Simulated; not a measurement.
## Y2Al and its competing phases

These are results of DFT PBE, scalar-relativistic, plane waves, PAW, not measurements. All cells share a 420 eV cutoff and Γ-centred k meshes spaced at most about 0.3 Å⁻¹ (about 0.25 or finer for metals, 2π included). No spin polarisation.

Formation energies are uncorrected and refer to the elements' standard structures at the same level.

All energies are static (0 K, no zero-point motion).

The competitors are the elements and 7 reference phases of this chemical system (from databases or known types: Y2Al, Y3Al, Y3Al2, Y5Al3, YAl, YAl2, YAl3), relaxed at the same level; other known phases may be missing.

The candidate was reached from: a relaxed cell, shaken at random and relaxed again.

```
Y Al
1.0
     5.02668   -3.19999    0.00000
     5.02668    3.19999    0.00000
    -4.31650    0.00000    5.18791
Y Al
4 2
Direct
  0.16397 0.16397 0.33069
  0.30900 0.30900 0.95943
  0.69100 0.69100 0.04057
  0.83603 0.83603 0.66931
  0.28534 0.71466 0.50000
  0.71466 0.28534 0.50000
```

Problem. Is it stable, and against what?

Solution. Not the lowest form: another structure of the same formula lies lower. Its formation energy is -0.245 eV/atom. The lowest competing phase at this composition is this:

```json
{"phase": "Y2Al", "space group": "Pnma (No. 62)", "source": "Materials Project", "share of atoms": "1.0000", "ΔE_f (eV/atom)": "-0.318"}
```

The candidate lies 73 meV/atom above this phase. The candidate matches no cell in the subsets of the Crystallography Open Database and the Materials Project at hand. It is metastable at best. Checks: no imaginary mode on a 2×2×1 q mesh.
